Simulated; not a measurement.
ZnCl₂:
```xyz
6
Lattice="3.7293 0.0000 0.0000 0.0000 3.7293 0.0000 0.0000 0.0000 12.5687" Properties=species:S:1:pos:R:3 pbc="T T T"
Zn     0.0000     0.0000     0.0000
Zn     1.8647     1.8647     6.2844
Cl     1.8647     0.0000     1.3563
Cl     1.8647     0.0000     7.6406
Cl     0.0000     1.8647     4.9281
Cl     0.0000     1.8647    11.2124
```

Relaxed with PBE. Special points in fractions of this cell's reciprocal vectors: Γ (0.000, 0.000, 0.000); X (0.000, 0.500, 0.000); M (0.500, 0.500, 0.000); Z (0.000, 0.000, 0.500); R (0.000, 0.500, 0.500); A (0.500, 0.500, 0.500).

**Question.** List the band energies nearest the valence-band maximum at these points for the unnamed program at the PBE level (PAW).

**Answer.** In eV from the valence-band maximum; about four levels below and three above (degenerate sets whole), none deeper than 8.9 eV; points with the same levels are listed once.

| k | below | above |
|---|---|---|
| Γ | -0.06 -0.06 0.00 0.00 | 3.93 4.64 6.08 |
| X | -0.67 -0.67 -0.05 -0.05 | 5.23 5.23 8.13 8.13 |
| M | -1.30 -1.30 -0.93 -0.93 | 6.28 6.28 6.72 6.72 |
| Z | -0.04 -0.04 -0.01 -0.01 | 4.27 4.27 6.10 6.10 |
| R | -0.73 -0.73 -0.05 -0.05 | 5.24 5.24 8.05 8.05 |
| A | -1.29 -1.29 -0.93 -0.93 | 6.29 6.29 6.96 6.96 6.96 6.96 |

Space group P4_2/nmc. The first step of the workflow began from a Materials Project structure, measured or hypothetical; the Crystallography Open Database files this formula in space group No. 137, but the cells were not matched. Its standing as an ambient phase is unchecked. Symmetry was held in the PBE relaxation; whether a distortion lowers the energy is not shown. The volume lies over 15 % above that of the usual cell of this phase: another minimum, or an error of the functional. A crystal of weakly bound layers computed without a dispersion correction: the cell and the soft elastic constants depend strongly on that.

Potentials: the later of the program's two PAW sets.
